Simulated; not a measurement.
IrPtN2 in space group R-3m (No. 166; Ir on 3b, Pt on 3a, N on 6c), the unnamed program at the PBEsol level (PAW), all energies at zero smearing, with the estimated change up to a 700 eV cutoff added, with one set of potentials and settings (totals compare only within such a set). Cell of 4 atoms (1 Ir, 1 Pt, 2 N): -24937.778 eV.

| element | reference phase | E (eV/atom) |
|---|---|---|
| Ir | Fm-3m, 1 atoms in the cell | -11799.0386 |
| Pt | Fm-3m, 1 atoms in the cell | -12383.8180 |
| N | P2_13, 8 atoms in the cell | -378.4882 |

Formation energy per atom, worked out: (-24937.778 − 1×(-11799.0386) − 1×(-12383.8180) − 2×(-378.4882))/4 = 0.514 eV/atom (50 kJ per mol of atoms), at 0 K, without zero-point energy or fitted corrections.

The start of the workflow was typed in or built on a structure type; neither database checked (COD, Materials Project) lists it. Its standing as an ambient phase is unchecked. Symmetry was held in the PBEsol relaxation; its stability against distortions is not shown here. The workflow began spin-polarised and lost its moments. Its formation energy is positive at this level, so the cell may be metastable or incomplete. The references are the lowest solids computed at this level, not always the standard phases (solids in place of the gases). Spin–orbit coupling is left out wherever it is not named.

Potentials: the later of the program's two PAW sets.
